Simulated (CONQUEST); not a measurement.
A self-consistent single point of TiSi₂ (Cmcm, 12 atoms in the cell; from Materials Project mp-1077503, changed as shown).

```
TiSi2
1.0
    3.45961     0.00000     0.00000
    0.00000    13.24819     0.00000
    0.00000     0.00000     3.49387
Ti Si
4 8
Direct
  0.50000   0.60312   0.75000
  0.00000   0.89688   0.25000
  0.00000   0.10312   0.75000
  0.50000   0.39688   0.25000
  0.50000   0.94175   0.75000
  0.00000   0.55825   0.25000
  0.00000   0.75031   0.75000
  0.50000   0.74969   0.25000
  0.00000   0.44175   0.75000
  0.50000   0.05825   0.25000
  0.50000   0.25031   0.75000
  0.00000   0.24969   0.25000
```

All values come from this method and carry its errors: PBE, numerical atomic orbitals double-zeta with polarisation (the shipped basis), PseudoDojo norm-conserving potentials made for PBE in CONQUEST 1.3.

CONQUEST settings:

| key | value |
|---|---|
| basis | DZP |
| Diag.MPMeshX, Y, Z | 6 2 6 |
| potentials | PseudoDojo norm-conserving PBE |
| Grid.GridCutoff | 140 Ha |
| DM.SolutionMethod | diagon |
| Diag.kT | 0.004998 Ha |
| Diag.GammaCentred | true |
| minE.SCTolerance | 1.0e-06 |
| SC.MaxIters | 100 |
| SC.LinearMixingFactor | 0.5 |
| SC.KerkerPreCondition | true |
| SC.KerkerFactor | 0.3 1/bohr |
| AtomMove.TypeOfRun | static |

Results:

| Property | Value |
|---|---|
| Number of valence electrons | 80 |
| Number of bands | 180 |
| Number of k-points after the program's reduction | 60 |
| Size of the basis | 180 |
| Number of SCF iterations | 12 |
| FFT grid | 36 × 144 × 36 |
| Free energy E − TS | -7385.7474 eV |
| Fermi level (on the code's own zero) | -6.63 eV |
| Pressure | 14.43 GPa |
| Largest force (vector length) | 0.464 eV/Å |

Forces (eV/Å):
```
atom     Fx      Fy     Fz
----  -----  ------  -----
Ti1   0.000  -0.308  0.000
Ti2   0.000   0.308  0.000
Ti3   0.000  -0.308  0.000
Ti4   0.000   0.308  0.000
Si5   0.000  -0.464  0.000
Si6   0.000   0.464  0.000
Si7   0.000   0.056  0.000
Si8   0.000  -0.056  0.000
Si9   0.000  -0.464  0.000
Si10  0.000   0.464  0.000
Si11  0.000   0.056  0.000
Si12  0.000  -0.056  0.000
```

Stress (GPa, positive for compression):
```
14.39   0.00   0.00
 0.00  13.28   0.00
 0.00   0.00  15.61
```

For comparison: a first run was changed to give this one (lattice scaled by 0.98), and from it to this one the free energy rises by 48.1 meV/atom, the pressure goes from 4.51 to 14.43 GPa and the largest force goes from 0.222 to 0.464 eV/Å.

The program uses no crystal symmetry, so grid and mesh can part values that symmetry would make equal. The atom-centred basis is finite, which shifts total energies, pressures and forces against plane waves. The structure comes from a collection of computed structures, made at another level of theory; the collection holds predicted forms beside known ones. No clean gap shows at this smearing width and mesh (spacing up to 0.30 Å⁻¹); the mesh is coarse for partly filled bands, so the values carry mesh errors.

Cost on one core: roughly 3 core-minutes.
